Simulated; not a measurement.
LiTaO₃:
```xyz
10
Lattice="2.5694 1.4835 4.5887 -2.5694 1.4835 4.5887 0.0000 -2.9669 4.5887" Properties=species:S:1:pos:R:3 pbc="T T T"
Li     0.0000     0.0000     3.8838
Li     0.0000     0.0000    10.7668
Ta     0.0000     0.0000    13.7529
Ta     0.0000     0.0000     6.8699
O      1.0074    -1.3153     7.8329
O     -1.6428    -0.2148     7.8329
O      0.6354     1.5301     7.8329
O     -0.6354    -1.4368     5.5386
O      1.5620     0.1681     5.5386
O     -0.9266     1.2687     5.5386
```

Relaxed with PBEsol. Special points in fractions of this cell's reciprocal vectors: Γ (0.000, 0.000, 0.000); T (0.500, 0.500, 0.500); H2 (0.764, 0.236, 0.500); H0 (0.500, -0.236, 0.236); L (0.500, 0.000, 0.000); S0 (0.368, -0.368, 0.000); S2 (0.632, 0.000, 0.368); F (0.500, 0.000, 0.500).

Problem. List the band energies nearest the valence-band maximum at these points for the unnamed program at the PBEsol level (PAW).

Solution. In eV from the valence-band maximum; about four levels below and three above (degenerate sets whole), none deeper than 8.9 eV; points with the same levels are listed once.

```json
[
 {"k": "Γ", "below": "-0.48 -0.48 -0.34 -0.03 -0.03", "above": "3.79 3.79 4.12"},
 {"k": "T", "below": "-0.31 -0.31 -0.31 -0.31", "above": "5.21 5.21 5.51 5.51 5.51 5.51"},
 {"k": "H2", "below": "-0.70 -0.70 -0.32 -0.32", "above": "4.38 4.38 5.23 5.23"},
 {"k": "L", "below": "-0.35 -0.35 -0.26 -0.26", "above": "4.64 4.64 5.30 5.30"},
 {"k": "S0", "below": "-0.84 -0.53 -0.44 -0.15", "above": "4.01 4.55 5.22"},
 {"k": "F", "below": "-0.89 -0.55 -0.43 -0.27", "above": "3.84 4.51 5.12"}
]
```

Space group R3c. Symmetry was held in the PBEsol relaxation. No spin polarisation was allowed. Scalar-relativistic: spin–orbit coupling is off unless named, which matters more the heavier the elements.

Potentials: the earlier of the program's two PAW sets. The files were generated under PBE; for other functionals the program regenerates the frozen cores, and for LDA and PBEsol the local potential too.
